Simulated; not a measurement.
The relaxed structure here is a generated cell of TaAs: the first start was made by a random draw of sites in a space group, and the end was not matched to a known phase here, so it may be hypothetical. Known forms of TaAs include space group No. 109.

A relaxed structure of TaAs. Space group I4₁/amd (No. 141), AFLOW prototype AB_tI8_141_a_b ("40", as in NbP). Computed with PBE (plane waves to 420 eV, PAW, scalar-relativistic).

```cif
data_As2Ta2
_chemical_formula_sum 'As2 Ta2'
_space_group_name_H-M_alt 'P 1'
_space_group_IT_number 1
_cell_length_a 5.86787
_cell_length_b 5.86787
_cell_length_c 5.86787
_cell_angle_alpha 143.624
_cell_angle_beta 143.624
_cell_angle_gamma 52.390
loop_
_space_group_symop_operation_xyz
  'x, y, z'
loop_
_atom_site_label
_atom_site_type_symbol
_atom_site_fract_x
_atom_site_fract_y
_atom_site_fract_z
_atom_site_occupancy
As1 As 0.50000 0.50000 0.00000 1
As2 As 0.25000 0.75000 0.50000 1
Ta1 Ta 0.75000 0.25000 0.50000 1
Ta2 Ta 0.00000 0.00000 0.00000 1
```

| Quantity | Result |
|---|---|
| Volume per atom | 17.66 Å³ |
| Band gap | no gap (metallic) |
| Density of states at the Fermi level | about 0.86 states/eV/atom (0.05 eV Fermi–Dirac broadening, 18×18×18 k-mesh) |
| Shortest distances | As–Ta 2.59 Å; As–As 3.21 Å; Ta–Ta 3.21 Å |
| k-mesh | 18×18×18 |

Band energies at high-symmetry points (eV from the Fermi level; labels of this space group; no spin-orbit coupling), from −5 eV up to 2.8 eV:

| point | energies |
|---|---|
| Γ | -2.75 -2.36 -1.94 -1.94 -1.60 -1.60 -0.86 -0.28 0.83 1.49 1.49 2.28 2.41 2.41 |
| X | -4.75 -4.75 -4.37 -4.37 -2.43 -2.43 -1.38 -1.38 1.57 1.57 2.14 2.14 2.79 2.79 |
| P | -4.93 -4.93 -3.69 -3.69 -3.39 -3.39 -0.60 -0.60 1.51 1.51 1.93 1.93 2.37 2.37 |
| N | -4.61 -4.52 -3.63 -1.54 -0.12 0.08 1.30 1.65 2.22 2.28 2.48 |
| M | -3.76 -3.76 -2.11 -2.11 -2.03 -2.03 -1.07 -1.07 0.23 0.23 0.29 0.29 |
| S | -4.52 -4.49 -3.52 -2.27 -0.18 -0.08 1.36 1.59 2.02 2.57 |
| S0 | -4.52 -4.49 -3.52 -2.27 -0.18 -0.08 1.36 1.59 2.02 2.57 |
| R | -4.17 -4.17 -2.56 -2.56 -1.21 -1.21 1.54 1.54 2.28 2.28 2.81 2.81 |

No spin polarisation in the result.

The run could not lose the symmetry of its start, so the end can be a saddle point.

All atoms sit on sites fixed by symmetry, so only the cell could relax.
